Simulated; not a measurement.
TiPbO₃ (tetragonal-perovskite type, space group P4mm)

```xyz
5
Lattice="3.8419 0.0000 0.0000 0.0000 3.8419 0.0000 0.0000 0.0000 4.4871" Properties=species:S:1:pos:R:3 pbc="T T T"
Ti     1.9210     1.9210     2.1316
Pb     0.0000     0.0000     0.1059
O      1.9210     1.9210     3.8729
O      1.9210     0.0000     1.6697
O      0.0000     1.9210     1.6697
```

The slice is a (010) plane (indices of the conventional cell) through the point (0.000, 0.000, 0.024) (fractional), spanned by u = [100] and v = [001] in vectors of this cell: u (3.84 Å) and v (4.49 Å, at 90° to u). It covers one period; positions are fractions (u, v).

These are r2SCAN (plane waves to 500 eV, PAW, scalar-relativistic) values and carry that method's errors. k mesh 9×9×8. These are valence fields of a PAW run, semicore shells included where kept as valence: close to a nucleus they are smooth pseudo fields. Spin-orbit coupling is left out, though Pb is heavy. TiPbO3 is run without spin polarisation. TiPbO3 was relaxed with its symmetry unable to fall.

Around which element is the density of the lowest conduction band (whole band as if filled, smooth part) largest on this plane?

O. Mean over a disc round each atom, of radius 0.45 times the shortest bond: O 0.033, Pb 0.003 e/Å³.

Around which element is the density of the highest valence band (whole band, smooth part) largest on this plane?

O. Mean over a disc round each atom, of radius 0.45 times the shortest bond: O 0.188, Pb 0.066 e/Å³.

Predict the map of the electron localisation function (ELF) on the slice.


| v \ u | 0.00 | 0.14 | 0.29 | 0.43 | 0.57 | 0.71 | 0.86 |
|---|---|---|---|---|---|---|---|
| 0.88 | 0.18 | 0.45 | 0.39 | 0.04 | 0.04 | 0.39 | 0.45 |
| 0.75 | 0.49 | 0.47 | 0.15 | 0.02 | 0.02 | 0.15 | 0.47 |
| 0.62 | 0.17 | 0.06 | 0.05 | 0.23 | 0.23 | 0.05 | 0.06 |
| 0.50 | 0.01 | 0.04 | 0.55 | 0.81 | 0.81 | 0.55 | 0.04 |
| 0.38 | 0.03 | 0.08 | 0.75 | x | x | 0.75 | 0.08 |
| 0.25 | 0.29 | 0.14 | 0.53 | 0.81 | 0.81 | 0.53 | 0.14 |
| 0.12 | 0.20 | 0.39 | 0.14 | 0.45 | 0.45 | 0.14 | 0.39 |
| 0.00 | x | 0.18 | 0.37 | 0.06 | 0.06 | 0.37 | 0.18 |

Values: electron localisation function (ELF). Points within 0.3 Å of a nucleus are blanked (x), as the pseudised field means little there.
